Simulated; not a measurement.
CaSi2 in space group P-3m1 (No. 164; Ca on 1a, Si on 2d) is relaxed with DFT-PBE with PAW potentials. What lattice parameters of the conventional cell result?

a = 3.891 Å, c = 4.939 Å.

Give the free coordinates with the occupied sites.

In one choice of origin and axes:

```tsv
atom	site	symmetry	x	y	z
Ca	1a	-3m.	0.0000	0.0000	0.0000
Si	2d	3m.	0.3333	0.6667	0.4133
```

Is it a metal or does it have a gap at this level?

No gap at this level.

The workflow started from an entry of the Crystallography Open Database (COD). Its standing as an ambient phase is unchecked. The cell was relaxed with PBE under the symmetry of its start; its stability against distortions is not shown here.

Potentials: the later of the program's two PAW sets.
